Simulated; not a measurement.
Input:

Input:
```yaml
crystal:
  lattice:
    - [-2.16, 2.16, 1.24]
    - [2.16, -2.16, 1.24]
    - [2.16, 2.16, -1.24]
  atoms:
    - { symbol: C, position: [0.18, 0.18, 0.36] }
    - { symbol: C, position: [0.18, 0.82, 0.0] }
    - { symbol: C, position: [0.82, 0.18, 0.0] }
    - { symbol: C, position: [0.82, 0.82, 0.64] }
kpoints:
  mp_grid: { grid: [11, 11, 11] }
hamiltonian:
  xc: r2scan
  pseudopotentials: { kind: paw }
scf:
  occupations: { method: gaussian, width: 0.05 }
relax:
  f_tol: 0.02
  max_steps: 150
  cell: {}
output: { eigenvalues: true }
```

Output (shortened):

```
Pseudopotential: C, paw, valence charge 4
Functional definition: r2SCAN
Crystal: 4 atoms, lattice volume = 23.141 Å³
Basis set: ecut = 500 eV, 557 PW (Γ), exchange–correlation on 100×100×100 points (64 copies of the dense FFT grid, shifted against one another)
Bands: 12, of which v1, the nominal top of the filled ones, is band 8 counted from 1 (7 counted from 0)
Symmetry: 16 space group operations
Space group: I4/mmm (ITA 139), of the structure as read, at distance tolerance 2.8e-5 Å
k-points: 126 of 1331
SCF iter   1: F=—  HF=-1005.212827 eV  |F-HF|=—  |Δ(HF+E_count)|=         —  Δρ=1.08e-2  dr2=1.02e-2  dr2_τ=8.19e-1  ethr=1.77e-3  ⟨swp⟩=6.0  Hψ=9119  notcnv=0
preconditioner: auto → none
SCF iter   2: F=—  HF=-1005.328950 eV  |F-HF|=—  |Δ(HF+E_count)|=   1.16e-1  Δρ=5.85e-3  dr2=2.03e-3  dr2_τ=1.48e-4  ethr=6.36e-5  ⟨swp⟩=2.0  Hψ=4035  notcnv=0
SCF iter   3: F=—  HF=-1005.329755 eV  |F-HF|=—  |Δ(HF+E_count)|=   8.05e-4  Δρ=1.03e-3  dr2=7.45e-5  dr2_τ=1.96e-5  ethr=1.27e-5  ⟨swp⟩=2.0  Hψ=2477  notcnv=0
SCF iter   4: F=—  HF=-1005.329801 eV  |F-HF|=—  |Δ(HF+E_count)|=   4.66e-5  Δρ=1.48e-4  dr2=1.53e-6  dr2_τ=1.98e-7  ethr=4.66e-7  ⟨swp⟩=2.5  Hψ=2499  notcnv=0
iter 5 did not close the SCF: its close was put off for the readings that it lacked (scf_convergence_deferred on its scf_iter line)
SCF iter   5: F=-1005.329803 eV  HF=-1005.329803 eV  |F-HF|=6.12e-8  |Δ(HF+E_count)|=   1.39e-6  Δρ=2.83e-5  dr2=4.35e-8  dr2_τ=3.58e-9  ethr=9.53e-9  ⟨swp⟩=2.1  Hψ=2440  notcnv=0
SCF iter   6: F=-1005.329803 eV  HF=-1005.329803 eV  |F-HF|=3.98e-10  |Δ(HF+E_count)|=   6.73e-8  Δρ=2.09e-6  dr2=3.00e-10  dr2_τ=6.20e-11  ethr=2.72e-10  ⟨swp⟩=3.0  Hψ=5952  notcnv=0
SCF 1 converged in 6 iterations: F = -1005.329803 eV  dr2 = 3.00e-10
relax step   1: F+E_penalty+E_count = -1005.32980275 eV  Δ(F+E_penalty+E_count) = +0.000e0 eV  max|allowed force component| = 1.469e-1 eV/Å  Δτ_max = 0.0000 Å  P = +12.964 GPa  Ω = 23.141 Å³  (6 SCF iters, dr2 threshold 1.00e-7 eV, accepted)
Crystal: 4 atoms, lattice volume = 23.554 Å³
Basis set: ecut = 500 eV, 581 PW (Γ), exchange–correlation on 100×100×100 points (64 copies of the dense FFT grid, shifted against one another)
iter 1 solved again at ethr=2.84e-5 eV; its pass at ethr=3.10e-3 eV (dr2=4.54e-3 eV) is discarded
SCF iter   1: F=—  HF=-1005.350738 eV  |F-HF|=—  |Δ(HF+E_count)|=         —  Δρ=4.27e-3  dr2=4.09e-3  dr2_τ=4.13e-3  ethr=2.84e-5  ⟨swp⟩=1.1  Hψ=11553  notcnv=0
preconditioner: auto → none
SCF iter   2: F=—  HF=-1005.353162 eV  |F-HF|=—  |Δ(HF+E_count)|=   2.42e-3  Δρ=1.78e-3  dr2=6.97e-4  dr2_τ=2.27e-5  ethr=2.55e-5  ⟨swp⟩=3.0  Hψ=2789  notcnv=0
SCF iter   3: F=—  HF=-1005.353058 eV  |F-HF|=—  |Δ(HF+E_count)|=   1.04e-4  Δρ=1.30e-4  dr2=1.82e-6  dr2_τ=4.73e-7  ethr=4.36e-6  ⟨swp⟩=2.6  Hψ=2611  notcnv=0
SCF iter   4: F=—  HF=-1005.353059 eV  |F-HF|=—  |Δ(HF+E_count)|=   1.30e-6  Δρ=3.53e-5  dr2=1.14e-7  dr2_τ=1.29e-8  ethr=2.50e-9  ⟨swp⟩=7.1  Hψ=8153  notcnv=0
SCF iter   5: F=-1005.353059 eV  HF=-1005.353059 eV  |F-HF|=2.59e-9  |Δ(HF+E_count)|=   1.18e-7  Δρ=5.32e-6  dr2=3.61e-9  dr2_τ=5.04e-10  ethr=7.13e-10  ⟨swp⟩=2.3  Hψ=5576  notcnv=0
SCF 2 converged in 5 iterations: F = -1005.353059 eV  dr2 = 3.61e-9
relax step   2: F+E_penalty+E_count = -1005.35305940 eV  Δ(F+E_penalty+E_count) = -2.326e-2 eV  max|allowed force component| = 8.796e-2 eV/Å  Δτ_max = 0.0006 Å  P = +4.998 GPa  Ω = 23.554 Å³  energy of the carried Pulay correction = -1.881e-4 eV  (5 SCF …
Crystal: 4 atoms, lattice volume = 23.821 Å³
iter 1 solved again at ethr=1.16e-5 eV; its pass at ethr=3.10e-3 eV (dr2=1.86e-3 eV) is discarded
SCF iter   1: F=—  HF=-1005.356573 eV  |F-HF|=—  |Δ(HF+E_count)|=         —  Δρ=2.71e-3  dr2=1.67e-3  dr2_τ=1.70e-3  ethr=1.16e-5  ⟨swp⟩=1.6  Hψ=11649  notcnv=0
preconditioner: auto → none
SCF iter   2: F=—  HF=-1005.357578 eV  |F-HF|=—  |Δ(HF+E_count)|=   1.01e-3  Δρ=1.12e-3  dr2=2.78e-4  dr2_τ=9.09e-6  ethr=1.05e-5  ⟨swp⟩=2.0  Hψ=2483  notcnv=0
SCF iter   3: F=—  HF=-1005.357540 eV  |F-HF|=—  |Δ(HF+E_count)|=   3.80e-5  Δρ=8.36e-5  dr2=7.32e-7  dr2_τ=2.34e-7  ethr=1.74e-6  ⟨swp⟩=2.5  Hψ=2598  notcnv=0
SCF iter   4: F=-1005.357540 eV  HF=-1005.357540 eV  |F-HF|=5.29e-8  |Δ(HF+E_count)|=   2.28e-7  Δρ=2.54e-5  dr2=5.70e-8  dr2_τ=5.52e-9  ethr=2.50e-9  ⟨swp⟩=6.8  Hψ=7791  notcnv=0
SCF 3 converged in 4 iterations: F = -1005.357540 eV  dr2 = 5.70e-8
relax step   3: F+E_penalty+E_count = -1005.35754049 eV  Δ(F+E_penalty+E_count) = -4.481e-3 eV  max|allowed force component| = 2.037e-2 eV/Å  Δτ_max = 0.0009 Å  P = +0.162 GPa  Ω = 23.821 Å³  energy of the carried Pulay correction = -3.082e-4 eV  (4 SCF …
Crystal: 4 atoms, lattice volume = 23.830 Å³
iter 1 solved again at ethr=4.46e-8 eV; its pass at ethr=3.10e-3 eV (dr2=7.14e-6 eV) is discarded
SCF iter   1: F=—  HF=-1005.357561 eV  |F-HF|=—  |Δ(HF+E_count)|=         —  Δρ=2.01e-4  dr2=6.83e-6  dr2_τ=1.01e-5  ethr=4.46e-8  ⟨swp⟩=2.2  Hψ=11587  notcnv=0
preconditioner: auto → none
SCF iter   2: F=—  HF=-1005.357564 eV  |F-HF|=—  |Δ(HF+E_count)|=   2.29e-6  Δρ=8.28e-5  dr2=8.21e-7  dr2_τ=2.12e-8  ethr=4.27e-8  ⟨swp⟩=2.7  Hψ=2552  notcnv=0
SCF iter   3: F=-1005.357564 eV  HF=-1005.357564 eV  |F-HF|=2.21e-8  |Δ(HF+E_count)|=   1.38e-7  Δρ=1.78e-5  dr2=2.73e-8  dr2_τ=3.07e-9  ethr=1.08e-9  ⟨swp⟩=6.0  Hψ=7578  notcnv=0
SCF 4 converged in 3 iterations: F = -1005.357564 eV  dr2 = 2.73e-8
relax step   4: F+E_penalty+E_count = -1005.35756394 eV  Δ(F+E_penalty+E_count) = -2.346e-5 eV  max|allowed force component| = 8.806e-4 eV/Å  Δτ_max = 0.0004 Å  P = +0.001 GPa  Ω = 23.830 Å³  energy of the carried Pulay correction = -3.121e-4 eV  (3 SCF …
Crystal: 4 atoms, lattice volume = 23.830 Å³
iter 1 solved again at ethr=4.03e-10 eV; its pass at ethr=3.10e-3 eV (dr2=6.46e-8 eV) is discarded
SCF iter   1: F=—  HF=-1005.357564 eV  |F-HF|=—  |Δ(HF+E_count)|=         —  Δρ=2.88e-5  dr2=6.98e-8  dr2_τ=3.01e-8  ethr=4.03e-10  ⟨swp⟩=2.1  Hψ=12066  notcnv=0
preconditioner: auto → none
SCF iter   2: F=—  HF=-1005.357564 eV  |F-HF|=—  |Δ(HF+E_count)|=   4.71e-8  Δρ=1.45e-5  dr2=1.65e-8  dr2_τ=8.75e-10  ethr=4.03e-10  ⟨swp⟩=2.0  Hψ=2329  notcnv=0
SCF iter   3: F=-1005.357564 eV  HF=-1005.357564 eV  |F-HF|=1.14e-13  |Δ(HF+E_count)|=   1.05e-8  Δρ=8.16e-7  dr2=8.49e-11  dr2_τ=3.80e-12  ethr=4.23e-11  ⟨swp⟩=4.9  Hψ=5267  notcnv=0
SCF 5 converged in 3 iterations: F = -1005.357564 eV  dr2 = 8.49e-11
relax step   5: F+E_penalty+E_count = -1005.35756412 eV  Δ(F+E_penalty+E_count) = -1.717e-7 eV  max|allowed force component| = 2.533e-4 eV/Å  Δτ_max = 0.0000 Å  P = +0.002 GPa  Ω = 23.830 Å³  energy of the carried Pulay correction = -3.122e-4 eV  (3 SCF …
Crystal: 4 atoms, lattice volume = 23.830 Å³
iter 1 solved again at ethr=4.20e-8 eV; its pass at ethr=3.10e-3 eV (dr2=6.73e-6 eV) is discarded
SCF iter   1: F=—  HF=-1005.357829 eV  |F-HF|=—  |Δ(HF+E_count)|=         —  Δρ=5.35e-5  dr2=5.99e-8  dr2_τ=1.35e-7  ethr=4.20e-8  ⟨swp⟩=3.9  Hψ=13573  notcnv=0
preconditioner: auto → none
SCF iter   2: F=—  HF=-1005.357829 eV  |F-HF|=—  |Δ(HF+E_count)|=   2.77e-7  Δρ=2.72e-5  dr2=1.50e-8  dr2_τ=1.29e-8  ethr=3.74e-10  ⟨swp⟩=2.4  Hψ=2554  notcnv=0
SCF iter   3: F=-1005.357829 eV  HF=-1005.357829 eV  |F-HF|=1.14e-10  |Δ(HF+E_count)|=   8.24e-8  Δρ=8.51e-7  dr2=2.69e-11  dr2_τ=9.02e-12  ethr=1.00e-12  ⟨swp⟩=5.1  Hψ=8122  notcnv=0
SCF 6 converged in 3 iterations: F = -1005.357829 eV  dr2 = 2.69e-11
relax step   6: F+E_penalty+E_count = -1005.35782909 eV  Δ(F+E_penalty+E_count) = -2.650e-4 eV  max|allowed force component| = 2.859e-4 eV/Å  Δτ_max = 0.0000 Å  P = -0.014 GPa  Ω = 23.830 Å³  stress off target by 3.17e-2 GPa  SCF on the basis re-selected at …
basis re-selected at this cell: Δ(F+E_penalty+E_count) = -2.650e-4 eV, ΔP = -0.017 GPa vs the last step
the relaxation is at rest under the 16 symmetry operations that the run kept from its start: a minimum is not shown …
SCF converged after 3 iterations
Stability not checked: this state was not tested for a lower state beside it, because too few of the mixer's solves of this state at the end of the SCF gave a …
Free energy (F): -1005.357829 eV
Harris-Foulkes:  -1005.357829 eV  (|F-HF|=1.14e-10)
Internal energy: -1005.357829 eV  (E = F + TS)
E sigma→0 (E₀):  -1005.357829 eV
Fermi energy:    14.094355 eV
--- Per-component energies (eV) ---
  E_band       = 48.665271
  E_kinetic    = 367.345988
  E_local      = -282.015612  (includes V_loc(G=0)·N_el)
  E_nonlocal   = 105.370170
  E_hartree    = 67.209259
  E_xc         = -191.242125
  E_vxc        = -264.401303  (∫ρ·V_xc dr)
  E_paw        = -402.775161  (= ΣΔE_a)
  E_vpaw       = -26.124847  (= ΣTr[D̂ρ^β])
  E_aug_tail   = 0.000017  (compensation charges beyond the density's cutoff)
  E_vtau       = 14.072322  (kinetic-family band-sum trace: ∫τ·v_τ [+ j·A + Jᵃ·Aᵃ] dr)
  E_ewald      = -669.151271
  E_core_change = -0.099095  (= ΣΔE_core)
  E_smearing   =  0.000000  (= −TS)
  E_closure    = 0.000000  (closes the sum)
  Σ components = -1005.357829   (vs F -1005.357829, Δ=0.00e0)
  [band-id]    e_kinetic+e_local+e_nonlocal+2·e_hartree+e_vxc+e_vpaw+e_augmentation_tail+e_vtau = 48.665253   (vs E_band 48.665271, Δ=-1.83e-5)
--- Forces (eV/Å), atoms counted from 1 ---
  atom   1  C      0.00028589     0.00028589     0.00000000
  atom   2  C     -0.00028589     0.00028589     0.00000000
  atom   3  C      0.00028589    -0.00028589     0.00000000
  atom   4  C     -0.00028589    -0.00028589     0.00000000
  max |Σ_I F_I| component: 5.55e-17 eV/Å
--- Stress (GPa, compression-positive) ---
       -0.031699       0.000000       0.000000
        0.000000      -0.031699       0.000000
        0.000000       0.000000       0.020488
  P = ⅓ Tr σ = -0.0143 GPa (-0.143 kbar)
--- Band table (eV; the first three rows and the last of 126) ---
  k-point 0: bands = ["-9.9737", "0.0497", "2.6810", "2.6810", "5.0730", "9.2074", "9.2074", "11.7420", "17.4142", "17.7087", "17.7087", "22.1533"]
  k-point 1: bands = ["-9.8724", "-0.5853", "2.7564", "2.7853", "5.6574", "9.1082", "9.1900", "11.2910", "17.4783", "17.7123", "18.0534", "21.4255"]
  k-point 2: bands = ["-9.5709", "-1.9064", "2.9031", "3.0965", "6.8349", "8.8624", "9.1436", "10.2273", "17.1011", "18.5492", "18.7315", "21.0067"]
  k-point 125: bands = ["-5.3210", "-4.5821", "-3.7124", "1.2948", "6.0769", "11.9155", "12.4912", "12.6204", "17.7170", "19.6475", "22.7507", "23.5685"]
--- Relaxed structure (5 steps of the walk, 5 accepted, 1 SCFs on fresh bases) ---
  F+E_penalty+E_count = -1005.35782909 eV   max|allowed force component| = 2.859e-4 eV/Å   (the final SCF, on the basis selected at the relaxed cell)
  cell:  # Å, volume = 23.8304 Å³
    - [-2.182409571605379, 2.182409571605379, 1.2508331832828197]
    - [2.182409571605379, -2.182409571605379, 1.2508331832828197]
    - [2.182409571605379, 2.182409571605379, -1.2508331832828197]
  atoms:
    - { symbol: C, position: [0.18029986137084517, 0.18029986137084517, 0.36059972274169033] }
    - { symbol: C, position: [0.18029986137084525, 0.8197001386291547, 0.0] }
    - { symbol: C, position: [0.8197001386291547, 0.18029986137084525, 0.0] }
    - { symbol: C, position: [0.8197001386291546, 0.8197001386291546, 0.6394002772583094] }
```

Cost: about 30 core-seconds (a rough figure) on shared cores.

The start of the workflow was typed in or built on a structure type; the Crystallography Open Database copy checked does not list it. It is not the phase usual at ambient conditions (space group No. 194, 227). The cell was relaxed with r²SCAN under the symmetry of its start; whether a distortion lowers the energy is not shown.

Potentials: the later of the program's two PAW sets.

The program is a plane-wave DFT code.
